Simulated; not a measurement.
C as a four-coordinated diamond polytype (9R stacking, not graphite) in space group R-3m (No. 166; C on 6c, C on 6c, C on 6c) at seven volumes, PBEsol in a plane-wave PAW code, shape and atoms relaxed at each. One row is withheld.

```
V (Å³/atom)  P (GPa)  gap on the k-mesh (eV)
-----------  -------  ----------------------
5.113          50.44                    4.29
5.282          31.20                    4.36
5.450          14.51                    4.41
5.619           0.00                    4.39
5.788         -12.61                    4.32
5.956         -23.57                    4.25
6.125              ?                       ?
```

Task: Fit the shown pressures and predict the withheld one.

Result: P = (3/2)B₀(x^(7/2) − x^(5/2))[1 + (3/4)(B′ − 4)(x − 1)] with x = (V₀/V)^(2/3). Least squares on the six rows gives V₀ = 5.619 Å³/atom, B₀ = 450 GPa, B′ = 3.65. At V = 6.125, x = 0.9441 and P = -33.14 GPa. The run itself gave -33.08 GPa.

Task: Do the same for the gap.

Result: A parabola in y = ln(V/V₀) gives E_g = 4.39 + (-1.1)y + (-23)y² eV; at y = 0.0862 that is 4.12 eV. The run gave 4.17 eV, above the parabola. The shown gaps rise up to 5.450 Å³/atom, turn over, and from 5.619 on fall almost linearly; a parabola smooths over this turn and bends down too steeply beyond the last row. A straight line through the expanded rows is the better guide here.

The start of the workflow was typed in or built on a structure type; the Crystallography Open Database files this formula in space group No. 166, but the cells were not matched. It is not the phase usual at ambient conditions (space group No. 194, 227). Symmetry was held in the PBEsol relaxation; of distortions, only those at the zone centre were tested.

Potentials: the later of the program's two PAW sets.
